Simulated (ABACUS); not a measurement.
Set-up for a self-consistent single point of CdTe (F-43m, 2 atoms in the cell; from Materials Project mp-406).

```
CELL_PARAMETERS angstrom
      0.00000     3.28212     3.28212
      3.28212     0.00000     3.28212
      3.28212     3.28212     0.00000
ATOMIC_POSITIONS crystal
  Cd 0.00000 0.00000 0.00000
  Te 0.25000 0.25000 0.25000
```

Level of theory: PBE-D3(BJ) with three-body term, PseudoDojo 0.5 standard norm-conserving PBE (tails mended) pseudopotentials (plane waves; ABACUS).

ABACUS settings:

| key | value |
|---|---|
| KPT | Gamma 9 9 9 0 0 0 |
| basis_type | pw |
| dft_functional | PBE |
| ecutwfc | 102 Ry |
| smearing_method | gaussian |
| smearing_sigma | 0.00367493 Ry |
| vdw_method | d3_bj |
| vdw_abc | 1 |
| potentials | PseudoDojo 0.5 standard norm-conserving PBE (tails mended) |
| symmetry | 1 |
| symmetry_prec | 1e-05 |
| ks_solver | dav_subspace |
| scf_nmax | 100 |
| scf_thr | 1.0e-09 Ry |
| mixing_type | pulay |
| mixing_beta | 0.7 |

Problem. Estimate, at this level of theory: pressure and dispersion energy.

Solution. The run gave:

- Pressure: -0.71 GPa
- Dispersion energy: -0.622 eV

For comparison: a first run (DFT, PBE, plane waves, PseudoDojo 0.5 standard norm-conserving PBE (tails mended) pseudopotentials) was changed to give this one (vdw_method: default → d3_bj; vdw_abc: default → 1), and from it to this one the pressure goes from 0.88 to -0.71 GPa.

Spin-orbit coupling is left out, which matters for bands and gaps with elements this heavy. The structure comes from a collection of computed structures, made at another level of theory; the collection holds predicted forms beside known ones.

Cost on one core: around 3 core-minutes (rough).

“Tails mended”: in these copies of the files the far tail of each local potential was reset to the Coulomb form.
